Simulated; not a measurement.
**Ba₄Ge₃S₉Cl₂: do the settings matter for the field gradients?**

Cell: a measured structure from the Crystallography Open Database (COD), its atoms then relaxed with PBE in this cell.

Space group P6_3 (No. 173); a = 9.8200, c = 12.0544 Å, γ = 120.00°.

| site | Wyckoff | site symmetry | x | y | z |
| --- | --- | --- | --- | --- | --- |
| Ba1 | 6c | 1 | 0.6709 | 0.9238 | 0.0250 |
| Ba7 | 2b | 3.. | 0.6667 | 0.3333 | 0.2079 |
| Ge | 6c | 1 | 0.8864 | 0.3323 | 0.8574 |
| S15 | 6c | 1 | 0.9173 | 0.3400 | 0.0375 |
| S21 | 6c | 1 | 0.7534 | 0.0722 | 0.2682 |
| S27 | 6c | 1 | 0.6654 | 0.1139 | 0.7938 |
| Cl33 | 2b | 3.. | 0.3333 | 0.6667 | 0.9678 |
| Cl35 | 2a | 3.. | 0.0000 | 0.0000 | 0.9919 |

One atom of each set is listed.

Reference run. Method: Kohn–Sham DFT, PBE, plane waves and PAW, scalar-relativistic, 420 eV cutoff, Γ-centred 4×4×3 k-points, Fermi–Dirac smearing 0.02 eV.

Question: The input is changed as follows: `scf.mixing.algorithm`: not typed → broyden; `scf.mixing.beta`: not typed → 0.2; `scf.mixing.ndim`: not typed → 4; `scf.convergence.dr2_threshold`: not typed → 1e-06. What happens to V_zz (10²¹ V/m²) and η?

Answer: 

```tsv
site	V_zz reference	η reference	V_zz changed	η changed
Ba1	6.81	0.64	6.81	0.64
Ba7	-1.13	0.00	-1.13	0.00
Ge	-7.27	0.71	-7.27	0.71
S15	15.75	0.11	15.75	0.11
S21	16.28	0.08	16.28	0.08
S27	-13.94	0.63	-13.94	0.63
Cl33	0.20	0.00	0.20	0.00
Cl35	-2.70	0.00	-2.70	0.00
```

All printed values agree. New warnings: force scf threshold loose.

On the reference run: Without spin–orbit coupling (the program notes it for Ba) the gradients can shift by some per cent, and by up to a factor of two, as the program warns.

Time and hardware: of two timed runs behind this (inputs of 36 atoms), the shorter needed 50 s of wall time and the longer 3 min, on 4 threads of Intel Xeon Platinum 8488C (Sapphire Rapids). Launch command: `dft run input.yaml --threads 4 --pin off --max-ram 8192MiB --backend cpu --events-out ev --progress --plain --runs-dir out`. The hosts were shared, and the program was a development build.
